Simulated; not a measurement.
Input:

Input:
```yaml
crystal:
  lattice:
    - [3.2925218831, 0.0, 0.0]
    - [-1.6462609416, 2.8514075933, 0.0]
    - [0.0, 0.0, 10.4914769058]
  atoms:
    - { symbol: Sc, position: [0.0, 0.0, 0.0] }
    - { symbol: Sc, position: [0.0, 0.0, 0.5] }
    - { symbol: Sc, position: [0.3333333333, 0.6666666667, 0.25] }
    - { symbol: Sc, position: [0.6666666667, 0.3333333333, 0.75] }
kpoints:
  mp_grid: { grid: [14, 14, 4] }
basis: { xc_grid: 2 }
hamiltonian:
  xc: pbe
  pseudopotentials: { paw: { folder: ./paw }, kind: paw }
scf:
  occupations: { method: gaussian, width: 0.1 }
relax:
  f_tol: 0.01
  max_steps: 60
  cell: { stress_tol: 0.008 }
output: { eigenvalues: true }
```

Output (shortened):

```
Pseudopotential: Sc, paw, valence charge 11
Functional definition: PBE
Crystal: 4 atoms, lattice volume = 98.497 Å³
Basis set: ecut = 420 eV, 1967 PW (Γ), exchange–correlation on 48×48×144 points (8 copies of the dense FFT grid, shifted against one another)
Bands: 27, of which v1, the nominal top of the filled ones, is band 22 counted from 1 (21 counted from 0)
Symmetry: 24 space group operations
Space group: P63/mmc (ITA 194), of the structure as read, at distance tolerance 4.6e-5 Å
k-points: 72 of 784
SCF iter   1: F=—  HF=-8543.394079 eV  |F-HF|=—  |Δ(HF+E_count)|=         —  Δρ=2.26e-2  dr2=6.90e-1  ethr=3.10e-3  ⟨swp⟩=5.3  Hψ=7170  notcnv=0
preconditioner: auto → Kerker (q_TF=auto, 2.385 Å⁻¹)
SCF iter   2: F=—  HF=-8543.233203 eV  |F-HF|=—  |Δ(HF+E_count)|=   1.61e-1  Δρ=1.26e-2  dr2=2.30e-1  ethr=1.57e-3  ⟨swp⟩=2.2  Hψ=3021  notcnv=0  defer=24
SCF iter   3: F=—  HF=-8543.170026 eV  |F-HF|=—  |Δ(HF+E_count)|=   6.32e-2  Δρ=2.45e-3  dr2=4.60e-3  ethr=5.23e-4  ⟨swp⟩=3.2  Hψ=3571  notcnv=0  defer=24
SCF iter   4: F=—  HF=-8543.170685 eV  |F-HF|=—  |Δ(HF+E_count)|=   6.59e-4  Δρ=6.01e-4  dr2=7.52e-4  ethr=1.05e-5  ⟨swp⟩=2.5  Hψ=2932  notcnv=0  defer=24
SCF iter   5: F=—  HF=-8543.170640 eV  |F-HF|=—  |Δ(HF+E_count)|=   4.45e-5  Δρ=1.60e-4  dr2=2.93e-5  ethr=1.71e-6  ⟨swp⟩=1.9  Hψ=2222  notcnv=0  defer=24
SCF iter   6: F=—  HF=-8543.170590 eV  |F-HF|=—  |Δ(HF+E_count)|=   4.97e-5  Δρ=3.02e-5  dr2=9.70e-7  ethr=6.65e-8  ⟨swp⟩=2.0  Hψ=2297  notcnv=0  defer=23
SCF iter   7: F=-8543.170591 eV  HF=-8543.170591 eV  |F-HF|=2.53e-9  |Δ(HF+E_count)|=   2.27e-8  Δρ=6.67e-6  dr2=3.97e-8  ethr=2.27e-10  ⟨swp⟩=6.9  Hψ=7623  notcnv=0
SCF 1 converged in 7 iterations: F = -8543.170591 eV  dr2 = 3.97e-8
relax step   1: F+E_penalty+E_count = -8543.17059050 eV  Δ(F+E_penalty+E_count) = +0.000e0 eV  max|allowed force component| = 6.939e-17 eV/Å  Δτ_max = 0.0000 Å  P = +0.002 GPa  Ω = 98.497 Å³  (7 SCF iters, dr2 threshold 1.00e-7 eV, accepted)
Crystal: 4 atoms, lattice volume = 98.500 Å³
iter 1 solved again at ethr=2.43e-9 eV; its pass at ethr=3.10e-3 eV (dr2=1.07e-6 eV) is discarded
SCF iter   1: F=—  HF=-8543.170681 eV  |F-HF|=—  |Δ(HF+E_count)|=         —  Δρ=4.62e-5  dr2=1.37e-6  ethr=2.43e-9  ⟨swp⟩=3.3  Hψ=10877  notcnv=0
preconditioner: auto → Kerker (q_TF=auto, 2.385 Å⁻¹)
SCF iter   2: F=—  HF=-8543.170626 eV  |F-HF|=—  |Δ(HF+E_count)|=   5.51e-5  Δρ=2.83e-5  dr2=4.98e-7  ethr=2.43e-9  ⟨swp⟩=1.0  Hψ=1944  notcnv=0
SCF iter   3: F=—  HF=-8543.170626 eV  |F-HF|=—  |Δ(HF+E_count)|=   1.11e-7  Δρ=4.50e-6  dr2=2.43e-8  ethr=1.13e-9  ⟨swp⟩=2.1  Hψ=2298  notcnv=0
iter 4 did not close the SCF: its close was put off for the readings that it lacked (scf_convergence_deferred on its scf_iter line)
SCF iter   4: F=-8543.170626 eV  HF=-8543.170626 eV  |F-HF|=1.18e-9  |Δ(HF+E_count)|=  5.98e-10  Δρ=1.24e-6  dr2=2.33e-9  ethr=5.52e-11  ⟨swp⟩=2.0  Hψ=2203  notcnv=0
iter 5 did not close the SCF: its close was put off for the readings that it lacked (scf_convergence_deferred on its scf_iter line)
SCF iter   5: F=-8543.170626 eV  HF=-8543.170626 eV  |F-HF|=2.55e-11  |Δ(HF+E_count)|=  2.00e-10  Δρ=2.69e-7  dr2=7.89e-11  ethr=5.30e-12  ⟨swp⟩=1.9  Hψ=2225  notcnv=0
SCF iter   6: F=-8543.170626 eV  HF=-8543.170626 eV  |F-HF|=3.64e-12  |Δ(HF+E_count)|=  1.46e-11  Δρ=6.53e-8  dr2=5.94e-12  ethr=1.00e-12  ⟨swp⟩=1.9  Hψ=4428  notcnv=0
SCF 2 converged in 6 iterations: F = -8543.170626 eV  dr2 = 5.94e-12
relax step   2: F+E_penalty+E_count = -8543.17062622 eV  Δ(F+E_penalty+E_count) = -3.572e-5 eV  max|allowed force component| = 1.110e-16 eV/Å  Δτ_max = 0.0000 Å  P = -0.002 GPa  Ω = 98.500 Å³  energy of the carried Pulay correction = -1.913e-8 eV  (6 SCF …
Crystal: 4 atoms, lattice volume = 98.493 Å³
iter 1 solved again at ethr=1.02e-10 eV; its pass at ethr=3.10e-3 eV (dr2=4.49e-8 eV) is discarded
SCF iter   1: F=—  HF=-8543.170682 eV  |F-HF|=—  |Δ(HF+E_count)|=         —  Δρ=9.06e-6  dr2=5.65e-8  ethr=1.02e-10  ⟨swp⟩=3.3  Hψ=10852  notcnv=0
preconditioner: auto → Kerker (q_TF=auto, 2.385 Å⁻¹)
SCF iter   2: F=—  HF=-8543.170627 eV  |F-HF|=—  |Δ(HF+E_count)|=   5.50e-5  Δρ=5.54e-6  dr2=2.04e-8  ethr=1.02e-10  ⟨swp⟩=2.4  Hψ=3150  notcnv=0
SCF iter   3: F=—  HF=-8543.170627 eV  |F-HF|=—  |Δ(HF+E_count)|=   2.70e-9  Δρ=1.02e-6  dr2=1.04e-9  ethr=4.64e-11  ⟨swp⟩=2.3  Hψ=2385  notcnv=0
iter 4 did not close the SCF: its close was put off for the readings that it lacked (scf_convergence_deferred on its scf_iter line)
SCF iter   4: F=-8543.170627 eV  HF=-8543.170627 eV  |F-HF|=4.37e-11  |Δ(HF+E_count)|=  3.82e-11  Δρ=2.67e-7  dr2=1.02e-10  ethr=2.36e-12  ⟨swp⟩=2.1  Hψ=2228  notcnv=0
iter 5 did not close the SCF: its close was put off for the readings that it lacked (scf_convergence_deferred on its scf_iter line)
SCF iter   5: F=-8543.170627 eV  HF=-8543.170627 eV  |F-HF|=0.00e0  |Δ(HF+E_count)|=  1.09e-11  Δρ=6.06e-8  dr2=1.69e-12  ethr=1.00e-12  ⟨swp⟩=1.0  Hψ=1945  notcnv=0
SCF iter   6: F=-8543.170627 eV  HF=-8543.170627 eV  |F-HF|=1.82e-12  |Δ(HF+E_count)|=  1.82e-12  Δρ=1.51e-8  dr2=4.40e-13  ethr=1.00e-12  ⟨swp⟩=1.5  Hψ=4297  notcnv=0
SCF 3 converged in 6 iterations: F = -8543.170627 eV  dr2 = 4.40e-13
relax step   3: F+E_penalty+E_count = -8543.17062740 eV  Δ(F+E_penalty+E_count) = -1.176e-6 eV  max|allowed force component| = 1.110e-16 eV/Å  Δτ_max = 0.0000 Å  P = +0.002 GPa  Ω = 98.493 Å³  energy of the carried Pulay correction = +1.982e-7 eV  (6 SCF …
Crystal: 4 atoms, lattice volume = 98.493 Å³
iter 1 solved again at ethr=4.79e-7 eV; its pass at ethr=3.10e-3 eV (dr2=2.11e-4 eV) is discarded
SCF iter   1: F=—  HF=-8543.170681 eV  |F-HF|=—  |Δ(HF+E_count)|=         —  Δρ=1.09e-5  dr2=2.70e-9  ethr=4.79e-7  ⟨swp⟩=2.8  Hψ=11655  notcnv=0
preconditioner: auto → Kerker (q_TF=auto, 2.385 Å⁻¹)
SCF iter   2: F=—  HF=-8543.170627 eV  |F-HF|=—  |Δ(HF+E_count)|=   5.40e-5  Δρ=5.49e-6  dr2=6.55e-10  ethr=6.15e-12  ⟨swp⟩=2.9  Hψ=3800  notcnv=0
SCF iter   3: F=—  HF=-8543.170628 eV  |F-HF|=—  |Δ(HF+E_count)|=   1.02e-7  Δρ=6.77e-7  dr2=3.12e-11  ethr=1.49e-12  ⟨swp⟩=2.0  Hψ=2285  notcnv=0
SCF iter   4: F=—  HF=-8543.170628 eV  |F-HF|=—  |Δ(HF+E_count)|=   1.48e-9  Δρ=7.51e-8  dr2=2.76e-12  ethr=1.00e-12  ⟨swp⟩=1.0  Hψ=1944  notcnv=0
iter 5 did not close the SCF: its close was put off for the readings that it lacked (scf_convergence_deferred on its scf_iter line)
SCF iter   5: F=-8543.170628 eV  HF=-8543.170628 eV  |F-HF|=3.64e-12  |Δ(HF+E_count)|=  3.64e-12  Δρ=3.29e-8  dr2=5.69e-13  ethr=1.00e-12  ⟨swp⟩=1.0  Hψ=1944  notcnv=0
iter 6 did not close the SCF: its close was put off for the readings that it lacked (scf_convergence_deferred on its scf_iter line)
SCF iter   6: F=-8543.170628 eV  HF=-8543.170628 eV  |F-HF|=3.64e-12  |Δ(HF+E_count)|=  1.82e-12  Δρ=1.12e-8  dr2=5.46e-14  ethr=1.00e-12  ⟨swp⟩=1.0  Hψ=1944  notcnv=0
iter 7 did not close the SCF: its close was put off for the readings that it lacked (scf_convergence_deferred on its scf_iter line)
SCF iter   7: F=-8543.170628 eV  HF=-8543.170628 eV  |F-HF|=0.00e0  |Δ(HF+E_count)|=  5.46e-12  Δρ=9.37e-10  dr2=1.03e-15  ethr=1.00e-12  ⟨swp⟩=1.0  Hψ=1944  notcnv=0
iter 8 did not close the SCF: its close was put off for the readings that it lacked (scf_convergence_deferred on its scf_iter line)
SCF iter   8: F=-8543.170628 eV  HF=-8543.170628 eV  |F-HF|=0.00e0  |Δ(HF+E_count)|=    0.00e0  Δρ=3.14e-10  dr2=7.38e-17  ethr=1.00e-12  ⟨swp⟩=1.0  Hψ=1944  notcnv=0
SCF iter   9: F=-8543.170628 eV  HF=-8543.170628 eV  |F-HF|=0.00e0  |Δ(HF+E_count)|=  1.82e-12  Δρ=5.98e-11  dr2=1.87e-18  ethr=1.00e-12  ⟨swp⟩=1.0  Hψ=4176  notcnv=0
SCF 4 converged in 9 iterations: F = -8543.170628 eV  dr2 = 1.87e-18
relax step   4: F+E_penalty+E_count = -8543.17062757 eV  Δ(F+E_penalty+E_count) = -1.770e-7 eV  max|allowed force component| = 8.789e-17 eV/Å  Δτ_max = 0.0000 Å  P = +0.002 GPa  Ω = 98.493 Å³  stress off target by 1.62e-3 GPa  SCF on the basis re-selected at …
basis re-selected at this cell: Δ(F+E_penalty+E_count) = -1.770e-7 eV, ΔP =  0.000 GPa vs the last step
the relaxation is at rest under the 24 symmetry operations that the run kept from its start: a minimum is not shown …
SCF converged after 9 iterations
Stability not checked: this state was not tested for a lower state beside it, because too few of the mixer's solves of this state at the end of the SCF gave a …
Free energy (F): -8543.170628 eV
Harris-Foulkes:  -8543.170628 eV  (|F-HF|=0.00e0)
Internal energy: -8543.129916 eV  (E = F + TS)
E sigma→0 (E₀):  -8543.150272 eV
Entropy (-TS):   -0.040711 eV (-10.178 meV/atom)
Fermi energy:    9.167551 eV
--- Per-component energies (eV) ---
  E_band       = -679.560851
  E_kinetic    = 825.081958
  E_local      = -3389.930950  (includes V_loc(G=0)·N_el)
  E_nonlocal   = 573.775596
  E_hartree    = 1211.662339
  E_xc         = -340.508052
  E_vxc        = -418.205618  (∫ρ·V_xc dr)
  E_paw        = -3963.948663  (= ΣΔE_a)
  E_vpaw       = -693.606687  (= ΣTr[D̂ρ^β])
  E_aug_tail   = 0.000172  (compensation charges beyond the density's cutoff)
  E_ewald      = -3459.262317
  E_smearing   = -0.040711  (= −TS)
  E_closure    =  0.000000  (closes the sum)
  Σ components = -8543.170628   (vs F -8543.170628, Δ=0.00e0)
  [band-id]    e_kinetic+e_local+e_nonlocal+2·e_hartree+e_vxc+e_vpaw+e_augmentation_tail = -679.560851   (vs E_band -679.560851, Δ=2.10e-8)
--- Forces (eV/Å), atoms counted from 1 ---
  atom   1  Sc     0.00000000     0.00000000     0.00000000
  atom   2  Sc     0.00000000     0.00000000     0.00000000
  atom   3  Sc     0.00000000     0.00000000     0.00000000
  atom   4  Sc     0.00000000     0.00000000     0.00000000
  max |Σ_I F_I| component: 2.78e-17 eV/Å
--- Stress (GPa, compression-positive) ---
        0.001624       0.000000       0.000000
        0.000000       0.001624       0.000000
        0.000000       0.000000       0.001487
  P = ⅓ Tr σ = 0.0016 GPa (0.016 kbar)
--- Band table (eV; the first three rows and the last of 72) ---
  k-point 0: bands = ["-40.2616", "-40.2366", "-40.2197", "-40.1945", "-19.0787", "-18.8938", "-18.8525", "-18.7333", "-18.7333", "-18.7058", "-18.7058", "-18.7020", "-18.7020", "-18.6743", "-18.6743", "-18.6606", "4.0096", "5.4972", "5.5085", "7.4697", …
  k-point 1: bands = ["-40.2592", "-40.2431", "-40.2131", "-40.1969", "-19.0635", "-18.9548", "-18.7904", "-18.7311", "-18.7311", "-18.7153", "-18.7153", "-18.6924", "-18.6924", "-18.6769", "-18.6765", "-18.6765", "4.1119", "4.8886", "6.1892", "7.3054", …
  k-point 2: bands = ["-40.2526", "-40.2526", "-40.2036", "-40.2036", "-19.0199", "-19.0199", "-18.7248", "-18.7248", "-18.7248", "-18.7248", "-18.7229", "-18.7229", "-18.6829", "-18.6829", "-18.6829", "-18.6829", "4.4119", "4.4119", "6.8397", "6.8397", …
  k-point 71: bands = ["-40.1968", "-40.1968", "-40.1795", "-40.1795", "-18.9830", "-18.9830", "-18.9562", "-18.9562", "-18.8963", "-18.8963", "-18.8746", "-18.8746", "-18.7773", "-18.7773", "-18.7501", "-18.7501", "8.4570", "8.4570", "8.5463", "8.5463", …
--- Relaxed structure (3 steps of the walk, 3 accepted, 1 SCFs on fresh bases) ---
  F+E_penalty+E_count = -8543.17062757 eV   max|allowed force component| = 8.789e-17 eV/Å   (the final SCF, on the basis selected at the relaxed cell)
  cell:  # Å, volume = 98.4927 Å³
    - [3.2906838535718714, 2.8851319877150197e-11, 0.0]
    - [-1.6453419268109217, 2.849815813002087, 0.0]
    - [0.0, 0.0, 10.502700364878159]
  atoms:
    - { symbol: Sc, position: [0.0, 0.0, 0.0] }
    - { symbol: Sc, position: [0.0, 0.0, 0.5] }
    - { symbol: Sc, position: [0.3333333333333333, 0.6666666666666669, 0.25] }
    - { symbol: Sc, position: [0.6666666666666669, 0.33333333333333337, 0.75] }
```

Cost: around 30 core-seconds (rough) on shared cores.

Space group P6_3/mmc (dhcp (α-La type)). The start of the workflow was typed in or built on a structure type. Its sites differ from those of the usual phase in this space group: another stacking or structure type. Symmetry was held in the PBE relaxation; its stability against distortions is not shown here. The run is not spin-polarised.

Potentials: the earlier of the program's two PAW sets.

The program is a plane-wave DFT code.
